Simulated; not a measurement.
# One run on CoMo (P-6m2): collinear moments without spin–orbit coupling

Computed with DFT, PBE, all-electron LAPW, scalar-relativistic.

Command: `dft run input.yaml --threads 3 --pin off --max-ram 6144MiB --backend cpu --events-out ev --progress --plain --runs-dir out`

```yaml
crystal:
  lattice:
    - [2.6949279053, 0.0, 0.0]
    - [-1.3474639526, 2.3338760273, 0.0]
    - [0.0, 0.0, 4.183618]
  atoms:
    - { symbol: Co, position: [0.6666666667, 0.3333333333, 0.5], spin: 0.5 }
    - { symbol: Mo, position: [0.3333333333, 0.6666666667, 0.0] }
magnetization:
  spin_polarized: true
kpoints:
  mp_grid: { grid: [10, 10, 6] }
scf:
  occupations: { method: fermi_dirac, width: 0.025 }
  convergence: { dr2_threshold: 1.0e-09 }
  lower_state_search: "off"
hamiltonian:
  xc: pbe
  pseudopotentials: { kind: all_electron, lapw: { basis_error: 0.00025 } }
output:
  eigenvalues: false
checkpoint:
  write: state
  compress: false
  write_every: 100000
```

Log:

```
settings of this run that can trade accuracy for cost: output.eigenvalues: false. Do not mix this run's numbers with those of runs without the same settings; the input reference describes each key
LAPW: plane waves up to 9.146 Å⁻¹, error target 2.5e-4 eV per atom; small_component_spin mean_spin; Co in spheres of 1.306 Å, 17 of its electrons in bands, Dirac shells []; Mo in spheres of 1.301 Å, 32 of its electrons in bands, Dirac shells [] (how accurate: hamiltonian.pseudopotentials.lapw.basis_error, Limitations)
Engine: dft
Pseudopotentials: kind: all_electron
Pseudopotential: Co, LAPW, valence charge 17, lapw/all_electron/scalar/gaussian/Co, Koelling and Harmon's equation, gaussian nucleus
Pseudopotential: Mo, LAPW, valence charge 32, lapw/all_electron/scalar/gaussian/Mo, Koelling and Harmon's equation, gaussian nucleus
Functional definition: PBE
  parameter kappa = 0.804
  parameter beta = 0.06672455060314922
  exchange = pbe_x(kappa = kappa, mu = beta*pi^2/3)
  correlation = pbe_c(beta = beta)
Crystal: 2 atoms, lattice volume = 26.313 Å³
Basis set: ecut = 318.6714393152937 eV, 313 PW (Γ), exchange–correlation at level 2
Bands: 30, of which v1, the nominal top of the filled ones, is band 25 counted from 1 (24 counted from 0)
Symmetry: 12 space group operations
Space group: P-6m2 (ITA 187), of the structure as read, at distance tolerance 3.0e-5 Å
Magnetic group: BNS 187.209 (UNI 1439), of the structure as read, at distance tolerance 3.0e-5 Å
k-points: 56 of 600 (time reversal used)
Non-local potential: Co, projectors of the file, none
Non-local potential: Mo, projectors of the file, none
Initial density: superposition of atomic densities (chi_scale 0.1, normalization cell)
Starting moments: Σ|m| = 0.5 μB on 1 of 2 sites
Initial wavefunctions: plane waves of lowest kinetic energy (no species holds an atomic orbital)
Functional: x = pbe(κ = 0.804, μ = 0.2195149727645171), c = pbe(β = 0.06672455060314922)
iter 1 solved again at ethr=2.62e-2 eV; its pass at ethr=1.00e-1 eV (dr2=1.28e1 eV) is discarded
SCF iter   1: F=—  HF=-148097.620082 eV  |F-HF|=—  |Δ(HF+E_count)|=         —  Δρ=7.53e-2 (↑6.17e-2 ↓7.53e-2)  dr2=1.28e1  dr2_m=2.64e-2  M=0.145 μB ∫|m|=0.168 μB  β_m=0.30  ethr=2.62e-2  ⟨swp⟩=2.0  Hψ=20976  notcnv=0
preconditioner: auto → Kerker (q_TF=auto, 3.026 Å⁻¹)  [metal: Δε(μ)=0.019 eV  Ē_g=7.536 eV  σ=0.025 eV  W_gap=0.19  n_scr=10 (ndim 8)  ℏωp=28.0 eV  f_vac=0.000  D(μ)=1.34/eV (n_scr^D=10)]
spin=Collinear: Kerker preconditioning applied to the charge; magnetization (m = ρ↑ − ρ↓) channel mixes plain (no charge-response kernel on spin).
SCF iter   2: F=—  HF=-148102.107529 eV  |F-HF|=—  |Δ(HF+E_count)|=    4.49e0  Δρ=1.06e-1 (↑1.06e-1 ↓1.02e-1)  dr2=3.11e1  dr2_m=6.32e-3  M=0.166 μB ∫|m|=0.305 μB  β_m=0.30  ethr=2.62e-2  ⟨swp⟩=2.0  Hψ=9413  notcnv=0
SCF iter   3: F=—  HF=-148095.636003 eV  |F-HF|=—  |Δ(HF+E_count)|=    6.47e0  Δρ=4.46e-2 (↑3.70e-2 ↓4.46e-2)  dr2=4.47e0  dr2_m=9.75e-3  M=0.092 μB ∫|m|=0.198 μB  β_m=0.30  ethr=2.62e-2  ⟨swp⟩=2.0  Hψ=9300  notcnv=0
iter 4 solved again at ethr=6.26e-4 eV; its pass at ethr=9.12e-3 eV (dr2=3.07e-1 eV) is discarded
[...]
the basis was enlarged: its passes take 1.9 MiB over the memory plan, 3 of 3 planned eigensolver slots
[...]
SCF iter  14: F=—  HF=-148095.010332 eV  |F-HF|=—  |Δ(HF+E_count)|=   1.74e-3  Δρ=4.95e-4 (↑4.95e-4 ↓4.57e-4)  dr2=7.19e-6  dr2_m=5.32e-5  M=0.415 μB ∫|m|=0.572 μB  β_m=0.19  ethr=3.24e-8  ⟨swp⟩=3.0  Hψ=10714  notcnv=0
SCF iter  15: F=—  HF=-148095.010543 eV  |F-HF|=—  |Δ(HF+E_count)|=   2.11e-4  Δρ=2.04e-4 (↑2.04e-4 ↓1.73e-4)  dr2=2.47e-6  dr2_m=7.61e-6  M=0.423 μB ∫|m|=0.600 μB  β_m=0.42  ethr=1.47e-8  ⟨swp⟩=3.0  Hψ=10713  notcnv=0
SCF iter  16: F=—  HF=-148095.010573 eV  |F-HF|=—  |Δ(HF+E_count)|=   2.98e-5  Δρ=1.48e-4 (↑1.48e-4 ↓1.24e-4)  dr2=3.35e-5  dr2_m=1.76e-7  M=0.426 μB ∫|m|=0.615 μB  β_m=0.44  ethr=5.03e-9  ⟨swp⟩=3.0  Hψ=10645  notcnv=0
SCF iter  17: F=—  HF=-148095.010567 eV  |F-HF|=—  |Δ(HF+E_count)|=   5.50e-6  Δρ=4.81e-5 (↑4.74e-5 ↓4.81e-5)  dr2=2.32e-6  dr2_m=7.27e-8  M=0.427 μB ∫|m|=0.615 μB  β_m=0.66  ethr=5.03e-9  ⟨swp⟩=2.0  Hψ=9840  notcnv=0
SCF iter  18: F=—  HF=-148095.010568 eV  |F-HF|=—  |Δ(HF+E_count)|=   7.47e-7  Δρ=3.36e-5 (↑2.78e-5 ↓3.36e-5)  dr2=2.94e-6  dr2_m=8.50e-9  M=0.427 μB ∫|m|=0.616 μB  β_m=0.60  ethr=4.74e-9  ⟨swp⟩=2.0  Hψ=9838  notcnv=0
SCF iter  19: F=—  HF=-148095.010567 eV  |F-HF|=—  |Δ(HF+E_count)|=   2.98e-7  Δρ=7.54e-6 (↑5.86e-6 ↓7.54e-6)  dr2=1.50e-7  dr2_m=6.01e-10  M=0.426 μB ∫|m|=0.616 μB  β_m=0.63  ethr=4.74e-9  ⟨swp⟩=2.0  Hψ=9838  notcnv=0
SCF iter  20: F=—  HF=-148095.010567 eV  |F-HF|=—  |Δ(HF+E_count)|=   1.24e-8  Δρ=3.03e-6 (↑2.16e-6 ↓3.03e-6)  dr2=2.05e-8  dr2_m=8.17e-11  M=0.426 μB ∫|m|=0.616 μB  β_m=0.62  ethr=3.05e-10  ⟨swp⟩=2.0  Hψ=9838  notcnv=0
SCF iter  21: F=-148095.010567 eV  HF=-148095.010567 eV  |F-HF|=2.04e-10  |Δ(HF+E_count)|=   1.46e-9  Δρ=6.42e-7 (↑6.42e-7 ↓4.94e-7)  dr2=3.61e-10  dr2_m=3.04e-12  M=0.426 μB ∫|m|=0.616 μB  ethr=4.18e-11  ⟨swp⟩=2.0  Hψ=9838  notcnv=0
SCF 1 converged in 21 iterations: F = -148095.010567 eV  dr2 = 3.61e-10
SCF converged after 21 iterations
Magnetization: 0.4264 μB (24.7132 up, 24.2868 down)
Absolute magnetization: 0.6162 μB (∫|ρ↑−ρ↓|)
Spin contamination: 0.0322 ħ² per cell (⟨S²⟩ above its minimum at these occupations)
Per-site moments (μB) at R_I (Å): [(0.513531280039432, 1.3063458802532137), (-0.05805464677803229, 1.3006722429653876)]
Free energy (F): -148095.010567 eV
Harris-Foulkes:  -148095.010567 eV  (|F-HF|=2.04e-10)
Internal energy: -148095.006182 eV  (E = F + TS)
E sigma→0 (E₀):  -148095.008375 eV
Entropy (-TS):   -0.004386 eV (-2.193 meV/atom)
Fermi energy:    21.539205 eV
--- Per-component energies (eV) ---
  E_band       = -5219.431825
  E_kinetic    = 152659.873267
  E_xc         = -4995.853780
  E_electrostatic = -295759.025669  (all electrons and nuclei)
  E_smearing   = -0.004386  (= −TS)
  E_closure    = 0.000000  (closes the sum)
  E_atoms      = -148076.212487  (free atoms, spherical and without spin; not in F)
  Σ components = -148095.010567   (vs F -148095.010567, Δ=0.00e0)
  Basis errors (estimates in eV, not in F): energy 7.2e-5 per atom: plane waves 5.0e-5 (2.6e-5 summed), levels above the bands 7.6e-133, relativity 1.3e-8, radial functions 2.2e-5, core shells 3.9e-10; eigenvalues (radial functions only) 2.4e-7; not estimated: angular momenta, meshes, grids; target (lapw.basis_error) 2.5e-4; muffin-tin radii Co 1.306 Å, Mo 1.301 Å
settings of this run that can trade accuracy for cost: output.eigenvalues: false. Do not mix this run's numbers with those of runs without the same settings; the input reference describes each key
```

Site moments (μB): Co1 0.51, Mo2 -0.06. Cell moment 0.43 μB.

The magnetic group in the log treats spin as a scalar label, without spin–orbit coupling.

The runs typed with the search for lower states off end where their start leads. These are results for the start and cell typed. The real compound can order otherwise, in a larger cell, or not at all, since semilocal functionals at zero temperature often overstate magnetism.

It took 35 s on 3 threads of Arm Neoverse V2, on a shared host, peak memory 0.56 GiB.
